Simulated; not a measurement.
Input file for the unnamed code:

Unnamed-code input:
```yaml
crystal:
  lattice:
    - [-2.8041364351, 2.8041364351, 5.5487445885]
    - [2.8041364351, -2.8041364351, 5.5487445885]
    - [2.8041364351, 2.8041364351, -5.5487445885]
  atoms:
    - { symbol: Cu, position: [0.75, 0.25, 0.5] }
    - { symbol: Cu, position: [0.0, 0.0, 0.0] }
    - { symbol: Ga, position: [0.25, 0.75, 0.5] }
    - { symbol: Ga, position: [0.5, 0.5, 0.0] }
    - { symbol: Se, position: [0.1213402416, 0.125, 0.4963402416] }
    - { symbol: Se, position: [0.6286597584, 0.625, 0.5036597584] }
    - { symbol: Se, position: [0.375, 0.8786597584, 0.0036597584] }
    - { symbol: Se, position: [0.875, 0.3713402416, 0.9963402416] }
kpoints:
  mp_grid: { grid: [7, 7, 7] }
hamiltonian:
  xc: r2scan
  pseudopotentials: { kind: paw }
scf:
  occupations: { method: gaussian, width: 0.01 }
relax:
  f_tol: 0.01
  max_steps: 60
  cell: { stress_tol: 0.008 }
output: { eigenvalues: true }
```

Output (shortened):

```
Relaxation: its limit of steps is 60 (relax.max_steps)
Pseudopotentials: kind: paw
Pseudopotential: Cu, paw, valence charge 19
Pseudopotential: Ga, paw, valence charge 13
Pseudopotential: Se, paw, valence charge 16
Functional definition: r2SCAN
Crystal: 8 atoms, lattice volume = 174.523 Å³
Basis set: ecut = 500 eV, 4437 PW (Γ), exchange–correlation on 200×200×200 points (64 copies of the dense FFT grid, shifted against one another)
Bands: 77, of which v1, the nominal top of the filled ones, is band 64 counted from 1 (63 counted from 0)
Symmetry: 8 space group operations
Space group: I-42d (ITA 122), of the structure as read, at distance tolerance 5.6e-5 Å
k-points: 40 of 343 (time reversal used)
PAW frozen core: Cu, regenerated for the run's functional
PAW frozen core: Ga, regenerated for the run's functional
PAW frozen core: Se, regenerated for the run's functional
Initial wavefunctions: pseudopotential atomic-orbital guess
Eigensolver: davidson
Functional: x = r2scan, c = r2scan; τ floored in thin density (d = 2e-4 eV/Å³)
all-band conjugate gradients solve this SCF's bands
SCF 1 converged in 9 iterations: F = -42760.118328 eV  dr2 = 5.71e-8
relax step   1: F+E_penalty+E_count = -42760.11832830 eV  Δ(F+E_penalty+E_count) = +0.000e0 eV  max|allowed force component| = 5.668e-5 eV/Å  Δτ_max = 0.0000 Å  P = -0.002 GPa  Ω = 174.523 Å³  (9 SCF iters, dr2 threshold 1.00e-7 eV, accepted)
Crystal: 8 atoms, lattice volume = 174.523 Å³
Initial density: handed on by an earlier stage of this run
Initial wavefunctions: pseudopotential atomic-orbital guess (no wavefunctions were taken with the density)
SCF 2 converged in 8 iterations: F = -42760.118328 eV  dr2 = 2.59e-13
relax step   2: F+E_penalty+E_count = -42760.11832830 eV  Δ(F+E_penalty+E_count) = -4.446e-9 eV  max|allowed force component| = 6.244e-5 eV/Å  Δτ_max = 0.0000 Å  P = -0.002 GPa  Ω = 174.523 Å³  stress off target by 4.97e-3 GPa  SCF on the basis re-selected at …
SCF converged after 8 iterations
Free energy (F): -42760.118328 eV
Harris-Foulkes:  -42760.118328 eV  (|F-HF|=0.00e0)
Internal energy: -42760.118328 eV  (E = F + TS)
E sigma→0 (E₀):  -42760.118328 eV
Fermi energy:    8.892325 eV
--- Per-component energies (eV) ---
  E_band       = -2741.722318
  E_kinetic    = 1305.415745
  E_local      = -24995.008382  (includes V_loc(G=0)·N_el)
  E_nonlocal   = -711.890135
  E_hartree    = 11723.246111
  E_xc         = -682.047909
  E_vxc        = -785.822966  (∫ρ·V_xc dr)
  E_paw        = -15086.301724  (= ΣΔE_a)
  E_vpaw       = -1045.041816  (= ΣTr[D̂ρ^β])
  E_aug_tail   = -0.000630  (compensation charges beyond the density's cutoff)
  E_vtau       = 44.133625  (kinetic-family band-sum trace: ∫τ·v_τ [+ j·A + Jᵃ·Aᵃ] dr)
  E_ewald      = -14304.563968
  E_core_change = -8.967437  (= ΣΔE_core)
  E_smearing   =  0.000000  (= −TS)
  E_closure    =  0.000000  (closes the sum)
  Σ components = -42760.118328   (vs F -42760.118328, Δ=0.00e0)
--- Forces (eV/Å), atoms counted from 1 ---
  atom   1  Cu     0.00000000     0.00000000     0.00000000
  atom   2  Cu     0.00000000     0.00000000     0.00000000
  atom   3  Ga     0.00000000     0.00000000     0.00000000
  atom   4  Ga     0.00000000     0.00000000     0.00000000
  atom   5  Se     0.00000000    -0.00006244     0.00000000
  atom   6  Se     0.00000000     0.00006244     0.00000000
  atom   7  Se     0.00006244     0.00000000     0.00000000
  atom   8  Se    -0.00006244     0.00000000     0.00000000
  max |Σ_I F_I| component: 3.46e-17 eV/Å
--- Stress (GPa, compression-positive) ---
       -0.004969       0.000000       0.000000
        0.000000      -0.004969       0.000000
        0.000000       0.000000       0.003161
  P = ⅓ Tr σ = -0.0023 GPa (-0.023 kbar)
  The stress holds the Pulay correction. Without it, at fixed plane waves, as pw.x and ABINIT print it: P = -0.0397 GPa
  The stress includes an estimate of the error left by incomplete SCF convergence (largest component 0.0000 GPa).
--- Band table (eV; the first three rows and the last of 40) ---
  k-point 0: bands = ["-106.8217", "-106.8217", "-62.6917", "-62.6916", "-62.6706", "-62.6706", "-62.6706", "-62.6706", "-40.3233", "-40.3233", "-40.3233", "-40.3232", "-40.3232", "-40.3231", "-40.3227", "-40.3227", "-40.2639", "-40.2638", "-40.2637", …
  k-point 1: bands = ["-106.8217", "-106.8217", "-62.6917", "-62.6916", "-62.6706", "-62.6706", "-62.6706", "-62.6706", "-40.3233", "-40.3233", "-40.3233", "-40.3232", "-40.3232", "-40.3230", "-40.3228", "-40.3228", "-40.2639", "-40.2638", "-40.2637", …
  k-point 2: bands = ["-106.8217", "-106.8217", "-62.6917", "-62.6916", "-62.6706", "-62.6706", "-62.6706", "-62.6706", "-40.3234", "-40.3233", "-40.3233", "-40.3232", "-40.3231", "-40.3230", "-40.3229", "-40.3229", "-40.2639", "-40.2638", "-40.2638", …
  k-point 39: bands = ["-106.8217", "-106.8217", "-62.6917", "-62.6917", "-62.6706", "-62.6706", "-62.6706", "-62.6706", "-40.3234", "-40.3234", "-40.3233", "-40.3233", "-40.3230", "-40.3230", "-40.3228", "-40.3228", "-40.2639", "-40.2639", "-40.2637", …
  band table: 77 of 77 bands, residual norms ≤ 1.0e-3 eV
--- Relaxed structure (1 steps of the walk, 1 accepted, 1 SCFs on fresh bases) ---
  F+E_penalty+E_count = -42760.11832830 eV   max|allowed force component| = 6.244e-5 eV/Å   (the final SCF, on the basis selected at the relaxed cell)
to start a new deck from the relaxed geometry:
  cell:  # Å, volume = 174.5231 Å³
    - [-2.8041364351, 2.8041364351, 5.5487445885]
    - [2.8041364351, -2.8041364351, 5.5487445885]
    - [2.8041364351, 2.8041364351, -5.5487445885]
  atoms:
    - { symbol: Cu, position: [0.75, 0.25, 0.5] }
    - { symbol: Cu, position: [0.0, 0.0, 0.0] }
    - { symbol: Ga, position: [0.25, 0.75, 0.5] }
    - { symbol: Ga, position: [0.5, 0.5, 0.0] }
    - { symbol: Se, position: [0.12134024159999995, 0.12499999999999997, 0.4963402416] }
    - { symbol: Se, position: [0.6286597584, 0.625, 0.5036597584] }
    - { symbol: Se, position: [0.37500000000000006, 0.8786597584, 0.003659758400000046] }
    - { symbol: Se, position: [0.875, 0.37134024159999995, 0.9963402416] }
```

Cost: very roughly 4 core-minutes on shared cores.

The r²SCAN relaxation kept the symmetry of its start. No spin polarisation was allowed. Scalar-relativistic: spin–orbit coupling is off unless named, which matters more the heavier the elements.

Potentials: the later of the program's two PAW sets.

The unnamed code is a plane-wave DFT program.
